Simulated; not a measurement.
InPd$_{3}$N:
```
CELL_PARAMETERS angstrom
      4.17948     0.00000     0.00000
      0.00000     4.17948     0.00000
      0.00000     0.00000     4.17948
ATOMIC_POSITIONS crystal
  In 0.00000 0.00000 0.00000
  Pd 0.00000 0.50000 0.50000
  Pd 0.50000 0.00000 0.50000
  Pd 0.50000 0.50000 0.00000
  N  0.50000 0.50000 0.50000
```

Relaxed with r²SCAN. Special points in fractions of this cell's reciprocal vectors: Γ (0.000, 0.000, 0.000); X (0.000, 0.500, 0.000); M (0.500, 0.500, 0.000); R (0.500, 0.500, 0.500).

### Question
List the band energies nearest the Fermi level at these points for r²SCAN in a plane-wave PAW code.

### Answer
In eV from the Fermi level; about four levels below and three above (degenerate sets whole), none deeper than 8.9 eV; points with the same levels are listed once.

```json
[
 {"k": "Γ", "below": "-1.49 -1.44 -1.44 -1.44", "above": "0.73 1.75 1.75 1.75"},
 {"k": "X", "below": "-2.24 -1.44 -1.19 -1.19", "above": "1.03 1.38 4.16 4.16"},
 {"k": "M", "below": "-1.62 -0.75 -0.75 -0.41", "above": "2.77 3.72 3.72"},
 {"k": "R", "below": "-1.95 -1.95 -1.95 -1.59 -1.59 -1.59", "above": "0.90 1.02 1.02 1.02"}
]
```

Space group Pm-3m (anti-perovskite). The start of the workflow was typed in or built on a structure type; neither database checked (COD, Materials Project) lists it. Its standing as an ambient phase is unchecked. The r²SCAN relaxation kept the symmetry of its start; its stability against distortions is not shown here. No spin polarisation was allowed. Spin–orbit coupling is left out wherever it is not named.

Potentials: the earlier of the program's two PAW sets. The files were generated under PBE; for other functionals the program regenerates the frozen cores, and for LDA and PBEsol the local potential too.
